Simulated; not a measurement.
An input:

Input:
```yaml
crystal:
  lattice:
    - [4.3370915733, 0.0, 0.0]
    - [-2.1685457866, 3.756031481, 0.0]
    - [0.0, 0.0, 5.5467250331]
  atoms:
    - { symbol: Sn, position: [0.6666666667, 0.3333333333, 0.75] }
    - { symbol: Sn, position: [0.3333333333, 0.6666666667, 0.25] }
    - { symbol: Au, position: [0.0, 0.0, 0.5] }
    - { symbol: Au, position: [0.0, 0.0, 0.0] }
kpoints:
  mp_grid: { grid: [11, 11, 8] }
  band_path:
    path:
      - [[0.0, 0.0, 0.0], [0.5, 0.0, 0.0], [0.3333333333, 0.3333333333, 0.0], [0.0, 0.0, 0.0], [0.0, 0.0, 0.5], [0.5, 0.0, 0.5], [0.3333333333, 0.3333333333, 0.5], [0.0, 0.0, 0.5]]  # Γ-M-K-Γ-A-L-H-A
      - [[0.5, 0.0, 0.5], [0.5, 0.0, 0.0]]  # L-M
      - [[0.3333333333, 0.3333333333, 0.5], [0.3333333333, 0.3333333333, 0.0]]  # H-K
    npoints: 12
basis: { xc_grid: 2 }
hamiltonian:
  xc: pbesol
  pseudopotentials: { kind: paw }
scf:
  n_extra_bands: 8
  convergence: { dr2_threshold: 0.0000000001 }
  occupations: { method: gaussian, width: 0.1 }
checkpoint: { write: metal.run }
output:
  forces: true
  stress: true
  eigenvalues: true
  cutoff_correction: 700 eV
  dos:
    e_range: [-15.0, 12.0]
    de: 0.05
    nscf_kmesh: { grid: [17, 17, 11] }
    projected: { site_lists: { cell: [Au, Sn] } }
```

**Question.** How many symmetry operations and irreducible k-points will the run report?

**Answer.** 24 operations, 80 of 968 k-points.

**Question.** With a cutoff of 420 eV, how many plane waves at Γ?

**Answer.** 1765.

It took around 80 core-seconds (rough) on shared server cores.

Space group P6_3/mmc (NiAs type). The workflow started from a Materials Project entry (that database holds measured and hypothetical structures alike); the Crystallography Open Database files this formula in space group No. 194, but the cells were not matched. Whether it is the stable phase at ambient conditions was not checked. The PBEsol relaxation kept the symmetry of its start; of distortions, only those at the zone centre were tested. Spin–orbit coupling is left out wherever it is not named.

Potentials: the later of the program's two PAW sets.

The program is a plane-wave DFT code.
